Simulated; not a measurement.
A run. Input:

Input:
```yaml
crystal:
  lattice:
    - [5.95981, 0.0, 0.0]
    - [0.0, 5.95981, 0.0]
    - [0.0, 0.0, 5.95981]
  atoms:
    - { symbol: Ta, position: [0.0, 0.0, 0.0] }
    - { symbol: Cu, position: [0.0, 0.5, 0.0] }
    - { symbol: Cu, position: [0.5, 0.0, 0.0] }
    - { symbol: Cu, position: [0.0, 0.0, 0.5] }
    - { symbol: Te, position: [0.25648, 0.74352, 0.74352] }
    - { symbol: Te, position: [0.74352, 0.74352, 0.25648] }
    - { symbol: Te, position: [0.74352, 0.25648, 0.74352] }
    - { symbol: Te, position: [0.25648, 0.25648, 0.25648] }
kpoints:
  mp_grid: { grid: [5, 5, 5] }
hamiltonian:
  xc: r2scan
  pseudopotentials: { kind: paw }
scf:
  occupations: { method: gaussian, width: 0.01 }
relax:
  f_tol: 0.01
  max_steps: 60
  cell: { stress_tol: 0.008 }
output: { eigenvalues: true }
```

Output (shortened):

```
Pseudopotential: Ta, paw, valence charge 13
Pseudopotential: Cu, paw, valence charge 19
Pseudopotential: Te, paw, valence charge 16
Functional definition: r2SCAN
Crystal: 8 atoms, lattice volume = 211.688 Å³
Basis set: ecut = 500 eV, 5449 PW (Γ), exchange–correlation on 180×180×180 points (64 copies of the dense FFT grid, shifted against one another)
Bands: 81, of which v1, the nominal top of the filled ones, is band 67 counted from 1 (66 counted from 0)
Symmetry: 24 space group operations
Space group: P-43m (ITA 215), of the structure as read, at distance tolerance 6.0e-5 Å
k-points: 10 of 125 (time reversal used)
SCF iter   1: F=—  HF=-57819.993825 eV  |F-HF|=—  |Δ(HF+E_count)|=         —  Δρ=2.26e-2  dr2=7.67e-1  dr2_τ=2.61e-2  ethr=1.77e-3  ⟨swp⟩=6.2  Hψ=3123  notcnv=0  defer=2
preconditioner: auto → Resta (q_TF=auto, 2.528 Å⁻¹)
SCF iter   2: F=—  HF=-57820.061002 eV  |F-HF|=—  |Δ(HF+E_count)|=   6.72e-2  Δρ=1.99e-2  dr2=5.67e-1  dr2_τ=1.72e-2  ethr=5.72e-4  ⟨swp⟩=2.8  Hψ=1651  notcnv=0  defer=85
SCF iter   3: F=—  HF=-57819.933618 eV  |F-HF|=—  |Δ(HF+E_count)|=   1.27e-1  Δρ=4.31e-3  dr2=3.13e-2  dr2_τ=3.58e-4  ethr=4.23e-4  ⟨swp⟩=2.0  Hψ=1034  notcnv=0  defer=85
SCF iter   4: F=—  HF=-57819.930831 eV  |F-HF|=—  |Δ(HF+E_count)|=   2.79e-3  Δρ=1.32e-3  dr2=3.50e-3  dr2_τ=1.32e-4  ethr=2.34e-5  ⟨swp⟩=2.0  Hψ=1234  notcnv=0  defer=85
SCF iter   5: F=—  HF=-57819.931121 eV  |F-HF|=—  |Δ(HF+E_count)|=   2.89e-4  Δρ=6.62e-4  dr2=8.80e-4  dr2_τ=4.15e-5  ethr=2.61e-6  ⟨swp⟩=2.0  Hψ=1045  notcnv=0  defer=85
SCF iter   6: F=—  HF=-57819.931118 eV  |F-HF|=—  |Δ(HF+E_count)|=   2.84e-6  Δρ=2.22e-4  dr2=9.57e-5  dr2_τ=6.68e-6  ethr=6.57e-7  ⟨swp⟩=2.0  Hψ=1044  notcnv=0  defer=85
SCF iter   7: F=—  HF=-57819.931091 eV  |F-HF|=—  |Δ(HF+E_count)|=   2.72e-5  Δρ=1.49e-4  dr2=4.96e-5  dr2_τ=4.15e-7  ethr=7.14e-8  ⟨swp⟩=2.6  Hψ=1073  notcnv=0  defer=85
SCF iter   8: F=—  HF=-57819.931092 eV  |F-HF|=—  |Δ(HF+E_count)|=   1.09e-6  Δρ=4.53e-5  dr2=5.22e-6  dr2_τ=3.96e-8  ethr=3.70e-8  ⟨swp⟩=1.2  Hψ=729  notcnv=0  defer=85
SCF iter  10: F=-57819.931091 eV  HF=-57819.931091 eV  |F-HF|=1.77e-9  |Δ(HF+E_count)|=   9.43e-8  Δρ=1.33e-6  dr2=5.80e-9  dr2_τ=1.60e-10  ethr=7.46e-11  ⟨swp⟩=11.0  Hψ=3419  notcnv=0
SCF 1 converged in 10 iterations: F = -57819.931091 eV  dr2 = 5.80e-9
relax step   1: F+E_penalty+E_count = -57819.93109145 eV  Δ(F+E_penalty+E_count) = +0.000e0 eV  max|allowed force component| = 1.359e-3 eV/Å  Δτ_max = 0.0000 Å  P = +0.027 GPa  Ω = 211.688 Å³  (10 SCF iters, dr2 threshold 1.00e-7 eV, accepted)
Crystal: 8 atoms, lattice volume = 211.873 Å³
iter 1 solved again at ethr=9.16e-8 eV; its pass at ethr=3.10e-3 eV (dr2=1.23e-4 eV) is discarded
SCF iter   1: F=—  HF=-57819.931023 eV  |F-HF|=—  |Δ(HF+E_count)|=         —  Δρ=2.08e-4  dr2=1.29e-4  dr2_τ=5.14e-5  ethr=9.16e-8  ⟨swp⟩=2.1  Hψ=2970  notcnv=0
preconditioner: auto → Resta (q_TF=auto, 2.528 Å⁻¹)
SCF iter   2: F=—  HF=-57819.931086 eV  |F-HF|=—  |Δ(HF+E_count)|=   6.31e-5  Δρ=2.31e-4  dr2=8.60e-5  dr2_τ=4.96e-6  ethr=9.16e-8  ⟨swp⟩=2.0  Hψ=1060  notcnv=0
SCF iter   3: F=—  HF=-57819.931076 eV  |F-HF|=—  |Δ(HF+E_count)|=   9.93e-6  Δρ=2.82e-5  dr2=2.08e-6  dr2_τ=5.50e-8  ethr=6.42e-8  ⟨swp⟩=2.0  Hψ=1038  notcnv=0
SCF iter   4: F=—  HF=-57819.931056 eV  |F-HF|=—  |Δ(HF+E_count)|=   2.06e-5  Δρ=1.49e-5  dr2=6.40e-7  dr2_τ=2.06e-8  ethr=1.55e-9  ⟨swp⟩=2.5  Hψ=1119  notcnv=0
SCF iter   5: F=—  HF=-57819.931056 eV  |F-HF|=—  |Δ(HF+E_count)|=   5.40e-8  Δρ=8.87e-6  dr2=1.61e-7  dr2_τ=3.79e-9  ethr=4.77e-10  ⟨swp⟩=2.0  Hψ=1107  notcnv=0
SCF iter   6: F=—  HF=-57819.931056 eV  |F-HF|=—  |Δ(HF+E_count)|=   3.54e-9  Δρ=1.53e-6  dr2=7.82e-9  dr2_τ=6.38e-10  ethr=1.20e-10  ⟨swp⟩=2.0  Hψ=1054  notcnv=0
SCF iter   7: F=—  HF=-57819.931056 eV  |F-HF|=—  |Δ(HF+E_count)|=   2.31e-9  Δρ=1.83e-6  dr2=5.09e-9  dr2_τ=2.81e-11  ethr=1.41e-12  ⟨swp⟩=5.0  Hψ=2754  notcnv=0
SCF iter   8: F=-57819.931056 eV  HF=-57819.931056 eV  |F-HF|=2.98e-10  |Δ(HF+E_count)|=  4.37e-10  Δρ=5.22e-7  dr2=4.85e-10  dr2_τ=5.57e-12  ethr=1.41e-12  ⟨swp⟩=3.0  Hψ=2834  notcnv=0
SCF 2 converged in 8 iterations: F = -57819.931056 eV  dr2 = 4.85e-10
relax step   2: F+E_penalty+E_count = -57819.93105582 eV  Δ(F+E_penalty+E_count) = +3.564e-5 eV  max|allowed force component| = 8.700e-4 eV/Å  Δτ_max = 0.0005 Å  P = -0.013 GPa  Ω = 211.873 Å³  energy of the carried Pulay correction = -4.308e-5 eV  (8 SCF …
Crystal: 8 atoms, lattice volume = 211.822 Å³
iter 1 solved again at ethr=8.63e-9 eV; its pass at ethr=3.10e-3 eV (dr2=1.16e-5 eV) is discarded
SCF iter   1: F=—  HF=-57819.931066 eV  |F-HF|=—  |Δ(HF+E_count)|=         —  Δρ=6.17e-5  dr2=1.19e-5  dr2_τ=3.66e-6  ethr=8.63e-9  ⟨swp⟩=2.4  Hψ=2808  notcnv=0
preconditioner: auto → Resta (q_TF=auto, 2.528 Å⁻¹)
SCF iter   2: F=—  HF=-57819.931071 eV  |F-HF|=—  |Δ(HF+E_count)|=   4.60e-6  Δρ=6.77e-5  dr2=7.36e-6  dr2_τ=4.68e-7  ethr=8.63e-9  ⟨swp⟩=2.0  Hψ=1060  notcnv=0
SCF iter   3: F=—  HF=-57819.931069 eV  |F-HF|=—  |Δ(HF+E_count)|=   1.32e-6  Δρ=7.68e-6  dr2=1.63e-7  dr2_τ=5.48e-9  ethr=5.49e-9  ⟨swp⟩=2.0  Hψ=1041  notcnv=0
SCF iter   4: F=—  HF=-57819.931069 eV  |F-HF|=—  |Δ(HF+E_count)|=   5.37e-9  Δρ=3.79e-6  dr2=4.72e-8  dr2_τ=1.08e-9  ethr=1.22e-10  ⟨swp⟩=1.9  Hψ=937  notcnv=0
SCF iter   5: F=—  HF=-57819.931069 eV  |F-HF|=—  |Δ(HF+E_count)|=   3.51e-9  Δρ=2.93e-6  dr2=1.65e-8  dr2_τ=3.01e-10  ethr=3.52e-11  ⟨swp⟩=2.0  Hψ=1111  notcnv=0
SCF iter   6: F=—  HF=-57819.931069 eV  |F-HF|=—  |Δ(HF+E_count)|=   1.09e-9  Δρ=4.22e-7  dr2=7.13e-10  dr2_τ=4.19e-11  ethr=1.23e-11  ⟨swp⟩=2.1  Hψ=909  notcnv=0
SCF iter   7: F=—  HF=-57819.931069 eV  |F-HF|=—  |Δ(HF+E_count)|=  2.33e-10  Δρ=5.45e-7  dr2=4.50e-10  dr2_τ=2.30e-12  ethr=1.00e-12  ⟨swp⟩=4.7  Hψ=2540  notcnv=0
SCF iter   8: F=-57819.931069 eV  HF=-57819.931069 eV  |F-HF|=8.73e-11  |Δ(HF+E_count)|=  2.18e-11  Δρ=2.41e-7  dr2=9.61e-11  dr2_τ=1.18e-12  ethr=1.00e-12  ⟨swp⟩=4.2  Hψ=2471  notcnv=0
SCF 3 converged in 8 iterations: F = -57819.931069 eV  dr2 = 9.61e-11
relax step   3: F+E_penalty+E_count = -57819.93106948 eV  Δ(F+E_penalty+E_count) = -1.366e-5 eV  max|allowed force component| = 3.498e-4 eV/Å  Δτ_max = 0.0001 Å  P = +0.001 GPa  Ω = 211.822 Å³  energy of the carried Pulay correction = -3.116e-5 eV  (8 SCF …
Crystal: 8 atoms, lattice volume = 211.822 Å³
iter 1 solved again at ethr=3.40e-7 eV; its pass at ethr=3.10e-3 eV (dr2=4.56e-4 eV) is discarded
SCF iter   1: F=—  HF=-57819.931162 eV  |F-HF|=—  |Δ(HF+E_count)|=         —  Δρ=1.99e-6  dr2=3.75e-9  dr2_τ=1.58e-9  ethr=3.40e-7  ⟨swp⟩=4.0  Hψ=5432  notcnv=0
preconditioner: auto → Resta (q_TF=auto, 2.528 Å⁻¹)
SCF iter   2: F=—  HF=-57819.931109 eV  |F-HF|=—  |Δ(HF+E_count)|=   5.35e-5  Δρ=1.35e-6  dr2=2.30e-9  dr2_τ=6.45e-10  ethr=2.80e-12  ⟨swp⟩=4.0  Hψ=2404  notcnv=0
SCF iter   3: F=—  HF=-57819.931109 eV  |F-HF|=—  |Δ(HF+E_count)|=  5.31e-10  Δρ=5.84e-7  dr2=2.92e-10  dr2_τ=5.47e-11  ethr=1.72e-12  ⟨swp⟩=2.1  Hψ=1176  notcnv=0
SCF iter   4: F=—  HF=-57819.931109 eV  |F-HF|=—  |Δ(HF+E_count)|=  2.76e-10  Δρ=1.15e-6  dr2=1.93e-9  dr2_τ=2.17e-11  ethr=1.00e-12  ⟨swp⟩=2.0  Hψ=1450  notcnv=0  recentre
SCF iter   5: F=—  HF=-57819.931109 eV  |F-HF|=—  |Δ(HF+E_count)|=  3.93e-10  Δρ=1.13e-7  dr2=1.98e-11  dr2_τ=2.02e-12  ethr=1.00e-12  ⟨swp⟩=2.0  Hψ=1046  notcnv=0
SCF iter   6: F=—  HF=-57819.931109 eV  |F-HF|=—  |Δ(HF+E_count)|=  5.09e-11  Δρ=4.81e-8  dr2=2.87e-12  dr2_τ=4.94e-13  ethr=1.00e-12  ⟨swp⟩=1.0  Hψ=810  notcnv=0
SCF iter   7: F=-57819.931109 eV  HF=-57819.931109 eV  |F-HF|=3.64e-11  |Δ(HF+E_count)|=  3.64e-11  Δρ=3.35e-8  dr2=1.51e-12  dr2_τ=2.59e-13  ethr=1.00e-12  ⟨swp⟩=5.1  Hψ=3033  notcnv=0
SCF 4 converged in 7 iterations: F = -57819.931109 eV  dr2 = 1.51e-12
relax step   4: F+E_penalty+E_count = -57819.93110865 eV  Δ(F+E_penalty+E_count) = -3.917e-5 eV  max|allowed force component| = 3.463e-4 eV/Å  Δτ_max = 0.0000 Å  P = +0.001 GPa  Ω = 211.822 Å³  stress off target by 1.24e-3 GPa  SCF on the basis re-selected at …
basis re-selected at this cell: Δ(F+E_penalty+E_count) = -3.917e-5 eV, ΔP = +0.000 GPa vs the last step
the relaxation is at rest under the 24 symmetry operations that the run kept from its start: a minimum is not shown …
SCF converged after 7 iterations
Free energy (F): -57819.931109 eV
Harris-Foulkes:  -57819.931109 eV  (|F-HF|=3.64e-11)
Internal energy: -57819.931109 eV  (E = F + TS)
E sigma→0 (E₀):  -57819.931109 eV
Fermi energy:    9.591213 eV
--- Per-component energies (eV) ---
  E_band       = -2865.256090
  E_kinetic    = 1986.697938
  E_local      = -24543.930144  (includes V_loc(G=0)·N_el)
  E_nonlocal   = -23.476389
  E_hartree    = 11938.479165
  E_xc         = -913.114979
  E_vxc        = -1037.436282  (∫ρ·V_xc dr)
  E_paw        = -32219.285968  (= ΣΔE_a)
  E_vpaw       = -3189.013814  (= ΣTr[D̂ρ^β])
  E_aug_tail   = 0.000386  (compensation charges beyond the density's cutoff)
  E_vtau       = 64.943762  (kinetic-family band-sum trace: ∫τ·v_τ [+ j·A + Jᵃ·Aᵃ] dr)
  E_ewald      = -14044.780936
  E_core_change = -0.520182  (= ΣΔE_core)
  E_smearing   =  0.000000  (= −TS)
  E_closure    = 0.000000  (closes the sum)
  Σ components = -57819.931109   (vs F -57819.931109, Δ=0.00e0)
  [band-id]    e_kinetic+e_local+e_nonlocal+2·e_hartree+e_vxc+e_vpaw+e_augmentation_tail+e_vtau = -2865.256212   (vs E_band -2865.256090, Δ=-1.23e-4)
--- Forces (eV/Å), atoms counted from 1 ---
  atom   1  Ta     0.00000000     0.00000000     0.00000000
  atom   2  Cu     0.00000000     0.00000000     0.00000000
  atom   3  Cu     0.00000000     0.00000000     0.00000000
  atom   4  Cu     0.00000000     0.00000000     0.00000000
  atom   5  Te     0.00034634    -0.00034634    -0.00034634
  atom   6  Te    -0.00034634    -0.00034634     0.00034634
  atom   7  Te    -0.00034634     0.00034634    -0.00034634
  atom   8  Te     0.00034634     0.00034634     0.00034634
  max |Σ_I F_I| component: 7.29e-17 eV/Å
--- Stress (GPa, compression-positive) ---
        0.001237       0.000000       0.000000
        0.000000       0.001237       0.000000
        0.000000       0.000000       0.001237
  P = ⅓ Tr σ = 0.0012 GPa (0.012 kbar)
--- Band table (eV; the first three rows and the last of 10) ---
  k-point 0: bands = ["-106.9438", "-106.9438", "-106.9438", "-62.8095", "-62.8095", "-62.8095", "-62.7662", "-62.7662", "-62.7662", "-62.7661", "-62.7661", "-62.7661", "-61.0813", "-28.3570", "-28.3570", "-28.3570", "-28.3310", "-28.3310", "-28.3288", …
  k-point 1: bands = ["-106.9438", "-106.9438", "-106.9438", "-62.8095", "-62.8095", "-62.8095", "-62.7662", "-62.7662", "-62.7662", "-62.7661", "-62.7661", "-62.7661", "-61.0812", "-28.3574", "-28.3568", "-28.3568", "-28.3308", "-28.3306", "-28.3290", …
  k-point 2: bands = ["-106.9438", "-106.9438", "-106.9438", "-62.8095", "-62.8095", "-62.8095", "-62.7662", "-62.7662", "-62.7662", "-62.7661", "-62.7661", "-62.7661", "-61.0812", "-28.3580", "-28.3566", "-28.3566", "-28.3303", "-28.3297", "-28.3296", …
  k-point 9: bands = ["-106.9438", "-106.9438", "-106.9438", "-62.8097", "-62.8095", "-62.8095", "-62.7662", "-62.7662", "-62.7662", "-62.7661", "-62.7661", "-62.7661", "-61.0811", "-28.3574", "-28.3571", "-28.3571", "-28.3294", "-28.3294", "-28.3291", …
--- Relaxed structure (3 steps of the walk, 3 accepted, 1 SCFs on fresh bases) ---
  F+E_penalty+E_count = -57819.93110865 eV   max|allowed force component| = 3.463e-4 eV/Å   (the final SCF, on the basis selected at the relaxed cell)
  cell:  # Å, volume = 211.8216 Å³
    - [5.961059281081597, 0.0, 0.0]
    - [0.0, 5.961059281081597, 0.0]
    - [0.0, 0.0, 5.961059281081597]
  atoms:
    - { symbol: Ta, position: [0.0, 0.0, 0.0] }
    - { symbol: Cu, position: [0.0, 0.5, 0.0] }
    - { symbol: Cu, position: [0.5, 0.0, 0.0] }
    - { symbol: Cu, position: [0.0, 0.0, 0.5] }
    - { symbol: Te, position: [0.2564368140929904, 0.7435631859070095, 0.7435631859070095] }
    - { symbol: Te, position: [0.7435631859070095, 0.7435631859070095, 0.2564368140929904] }
    - { symbol: Te, position: [0.7435631859070095, 0.2564368140929904, 0.7435631859070095] }
    - { symbol: Te, position: [0.2564368140929904, 0.2564368140929904, 0.2564368140929904] }
```

Cost: about 3 core-minutes (a rough figure) on shared cores.

The first step of the workflow began from a Materials Project structure, measured or hypothetical; the Crystallography Open Database copy checked does not list it. Whether it is the stable phase at ambient conditions was not checked. The cell was relaxed with r²SCAN under the symmetry of its start; whether a distortion lowers the energy is not shown. The run is not spin-polarised. Scalar-relativistic: spin–orbit coupling is off unless named, which matters more the heavier the elements.

Potentials: the later of the program's two PAW sets.

The program is a plane-wave DFT code.
